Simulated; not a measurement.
Rb₂S in space group P6_3/mmc (No. 194; S on 2c, Rb on 2a, Rb on 2d) under volume change, the unnamed program at the r²SCAN level (PAW), shape and atoms relaxed at each volume.

```csv
V (Å³/atom),E − E(relaxed) (meV/atom),P (GPa),gap on the k-mesh (eV)
29.772,18.4,2.21,3.03
30.753,7.6,1.33,2.89
31.735,1.8,0.60,2.77
32.716,0.0,0.00,2.65
33.698,1.6,-0.49,2.54
34.679,5.8,-0.90,2.44
35.661,12.3,-1.23,2.35
```

Question: What does a third-order Birch–Murnaghan fit give for V₀, B₀ and B′?

Answer: V₀ = 32.72 Å³/atom, B₀ = 18.1 GPa, B′ = 5.5.

Question: How does the gap respond to pressure near equilibrium?

Answer: dE_g/d ln V ≈ -3.7 eV, so dE_g/dP = −(dE_g/d ln V)/B₀ ≈ 210 meV/GPa (for the gap sampled on this mesh).

The workflow started from an entry of the Crystallography Open Database (COD), which files this formula under 2 space groups. Whether it is the stable phase at ambient conditions was not checked. The r²SCAN relaxation kept the symmetry of its start; whether a distortion lowers the energy is not shown. The volume moved by -29 % from the start of the relaxation. The volume fell by over 15 % from the filed cell, which may lack light atoms or belong to other conditions. Scalar-relativistic: spin–orbit coupling is off unless named, which matters more the heavier the elements.

Potentials: the later of the program's two PAW sets.
